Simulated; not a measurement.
Question: Each is relaxed and computed with HSE06 in a plane-wave PAW code. Which is the only one with a gap?
(A) TiGe, rock salt
(B) Ti3Ge, Fm-3m (Ge on 4a, Ti on 4b, Ti on 8c)
(C) Ti3Si, Fm-3m (Si on 4a, Ti on 4b, Ti on 8c)
(D) TiO2, anatase

Answer: D, TiO2, anatase. TiO2: gap 3.71 eV (indirect); TiGe: metal; Ti3Ge: metal; Ti3Si: metal. Constructed cells (a structure type filled with these elements, in neither database checked): TiGe, rock salt. Standing as an ambient phase not checked: Ti3Ge, Fm-3m (Ge on 4a, Ti on 4b, Ti on 8c); Ti3Si, Fm-3m (Si on 4a, Ti on 4b, Ti on 8c). All cells were relaxed under the symmetry of their starts (and spin orders); stability against distortions was not tested throughout. Rows with no word on spin ran without spin polarisation. Scalar-relativistic: spin–orbit coupling is off unless named, which matters more the heavier the elements.

Potentials: the later of the program's two PAW sets.
